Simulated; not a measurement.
CdO (rock salt, Fm-3m) at seven volumes, HSE06 (plane waves, PAW), scaled uniformly. One row is withheld.

```
V (Å³/atom)  P (GPa)  gap on the k-mesh (eV)
-----------  -------  ----------------------
11.852         17.06                    1.15
12.243             ?                       ?
12.634          4.74                    0.98
13.025         -0.01                    0.90
13.415         -4.00                    0.82
13.806         -7.38                    0.74
14.197        -10.22                    0.67
```

Question: Fit the shown pressures and predict the withheld one.

Answer: P = (3/2)B₀(x^(7/2) − x^(5/2))[1 + (3/4)(B′ − 4)(x − 1)] with x = (V₀/V)^(2/3). Least squares on the six rows gives V₀ = 13.024 Å³/atom, B₀ = 145 GPa, B′ = 4.68. At V = 12.243, x = 1.0421 and P = 10.37 GPa. The run itself gave 10.36 GPa.

Question: Do the same for the gap.

Answer: A parabola in y = ln(V/V₀) gives E_g = 0.90 + (-2.7)y + (0)y² eV; at y = -0.0618 that is 1.07 eV. The run gave 1.07 eV.

Symmetry was held in the HSE06 relaxation. Scalar-relativistic: spin–orbit coupling is off unless named, which matters more the heavier the elements.

Potentials: the later of the program's two PAW sets.
